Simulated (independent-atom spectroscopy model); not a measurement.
## Ion backscattering of Ba₄La₂SbRuO₁₂

Material: Ba₄La₂SbRuO₁₂, density 6.301 g/cm³ (from a DFT-relaxed cell). Calculated for a thin film: kinematic factor at the mean atomic weight, Rutherford cross section in the laboratory frame with L'Ecuyer screening, area = atoms × cross section. Energy loss, isotope splitting and nuclear resonances are left out, resolution is ideal, and atoms about as light as the ion give no peak.

Conditions: 2 MeV ⁴He ions, scattering angle 120°.

```csv
energy (keV),assignment,relative intensity,kinematic factor,cross section (b/sr)
927,O,5.8,0.4635,0.137
1776,Ru,15.5,0.8879,4.42
1812,Sb,20.8,0.9061,5.93
1832,Ba,100.0,0.9162,7.14
1834,La,51.8,0.9172,7.40
```

Problem. How do the shares of the listed intensity compare with the atomic fractions?

Solution. Ba: 51.6 % of the intensity, 20.0 % of the atoms; La: 26.7 % of the intensity, 10.0 % of the atoms; Sb: 10.7 % of the intensity, 5.0 % of the atoms; Ru: 8.0 % of the intensity, 5.0 % of the atoms; O: 3.0 % of the intensity, 60.0 % of the atoms. The Rutherford cross section grows roughly as Z².
